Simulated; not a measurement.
Bulk modulus and its pressure derivative give the pressure that a small compression needs; a soft, simple solid makes a sensitive pressure gauge, a stiff one a good anvil or seat.

fcc Au serves as the reference. Hydrostatic compression by 2 % of the volume (V₀/V = 1.0204), no change of phase.

Methods, by column: B₀, B₀′: r²SCAN, Birch–Murnaghan fit of energy against volume; volume per atom: r²SCAN, relaxed cell.

Runs started from generated or typed cells of the structure named: fcc Au. Not checked to be the ambient phase: TiZn3 (Cu3Au type); PtCu3 (Cu3Au type); NbCd3 (Cu3Au type); La3In (Cu3Au type); ZrRh3 (Cu3Au type); TaAl3 (I4/mmm, tI8). Spin–orbit coupling is left out unless named.

The figures follow from the printed values by these rules: linear estimate = B₀ × compression; P = (B₀/B₀′)[(V₀/V)^B₀′ − 1]; modulus under load = B₀ + B₀′P; relative pressure = P/P_ref.

```tsv
crystal	B₀ (GPa)	B₀′	V (Å³/atom)	linear estimate (GPa)	Murnaghan pressure (GPa)	modulus there (GPa)	pressure (relative)
PtS (P4₂/mmc)	135	4.1	18.67	2.7	1.847	143	0.56
TiZn3 (Cu3Au type)	113	4.6	14.58	2.3	2.391	124	0.73
PtCu3 (Cu3Au type)	189	5.2	12.51	3.8	4.024	210	1.23
fcc Au, reference	153	5.9	17.53	3.1	3.281	172	1.00
NbCd3 (Cu3Au type)	105	5.0	19.49	2.1	2.231	116	0.68
La3In (Cu3Au type)	39.1	3.8	32.69	0.78	0.8207	42.2	0.25
ZrRh3 (Cu3Au type)	229	4.7	15.16	4.6	4.851	252	1.48
TaAl3 (I4/mmm, tI8)	143	4.0	15.64	2.9	3.008	155	0.92
```

**Question.** In one row the value of «Murnaghan pressure (GPa)» was worked out wrongly and carried along the row. Which row, and what follows once it is corrected?

**Answer.** The row of PtS shows 1.847. From its own inputs, P = (135/4.1) × (1.0204^4.1 − 1) = 2.842 GPa. Carried on: modulus there: 135 + 4.1 × 2.842 = 147 GPa; relative pressure: 2.842/3.281 = 0.87. The other rows agree with the rules.

With the correction: By relative pressure (highest first): ZrRh3 (Cu3Au type) (1.48 ± 0.074), PtCu3 (Cu3Au type) (1.23 ± 0.062), fcc Au (1.00 ± 0.050), TaAl3 (I4/mmm, tI8) (0.92 ± 0.046) ≈ PtS (0.87 ± 0.043), TiZn3 (Cu3Au type) (0.73 ± 0.037) ≈ NbCd3 (Cu3Au type) (0.68 ± 0.034), La3In (Cu3Au type) (0.25 ± 0.013). The ± follows from allowances picked for this note (B₀ 5 %, B₀′ 0.4), carried to first order and added in quadrature, each row's own inputs moving alone; ≈ joins neighbours closer than their two ± added in quadrature. At the edge of that rule, so that a last digit could turn the call: TiZn3 (Cu3Au type) and NbCd3 (Cu3Au type).

B₀′ is the least certain number of such a fit, often by half a unit. Where several phases of a formula are at hand, those over 0.1 eV/atom above the lowest were not drawn (by r²SCAN where it compared them, else by the largest value; a layered or molecular lowest phase counts only with a dispersion term); other phases could lie lower still. The rows are a sample and no shortlist: familiar crystals first, some related and some not, whatever their agreement with measurement; tables with many equal figures were not kept. Limits of the draw: no layered crystals, B₀′ of 2 to 8; no unfamiliar magnets, and cubic perovskites only if shown or known to be stable. As a rule kept out of such tables: 4f compounds, open-shell compounds run without a Hubbard term, cells found unstable in the tests at hand, cells close to a higher symmetry, and runs set to a pressure or over 12 % in volume from the crystal's fullest run.
